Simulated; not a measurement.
Two inputs for MoS2

Cell: a COD entry, atoms as given.

Space group P6_3/mmc (No. 194); a = 3.1690, c = 12.3240 Å, γ = 120.00°.

| site | Wyckoff | site symmetry | x | y | z |
| --- | --- | --- | --- | --- | --- |
| Mo | 2c | -6m2 | 0.3333 | 0.6667 | 0.2500 |
| S | 4f | 3m. | 0.3333 | 0.6667 | 0.6230 |

One atom of each set is listed.

Reference run. Level of theory: DFT, PBE, plane waves and PAW, scalar-relativistic, collinear spin, 420 eV cutoff, Γ-centred 11×11×3 k-points, Fermi–Dirac smearing 0.02 eV. Start moments as typed (μB): 2 on each Mo, none on the rest.

(1) The input is changed as follows: `hamiltonian.hubbard`: not typed → {sites: [{species: Mo, l: d, u_eff: 3.0}], double_counting: amf}. What happens to V_zz (10²¹ V/m²) and η?

Results:

(1) 

| site | V_zz reference | η reference | V_zz changed | η changed |
| --- | --- | --- | --- | --- |
| Mo | -7.53 | 0.00 | -8.48 | 0.00 |
| S | -5.24 | 0.00 | -5.37 | 0.00 |

The largest change of V_zz is on Mo, from -7.53 to -8.48. In per cent, |V_zz| changes by +13 on Mo, +2 on S (all sites that start above 0.5). SCF iterations: 10 and 15.

On the reference run: Without spin–orbit coupling (the program notes it for Mo) the gradients can shift by some per cent, and by up to a factor of two, as the program warns. The start moments die out, and the run ends without spin.

Cost: of two timed runs behind this (inputs of 6 atoms), the shorter needed 3 s of wall time and the longer 4.7 s, on 4 threads of AMD EPYC 9R45 (Zen 5). Launch command: `dft run input.yaml --threads 4 --pin off --max-ram 10240MiB --backend cpu --events-out ev --progress --plain --runs-dir out`. The hosts were shared with other jobs. The program was a development build.
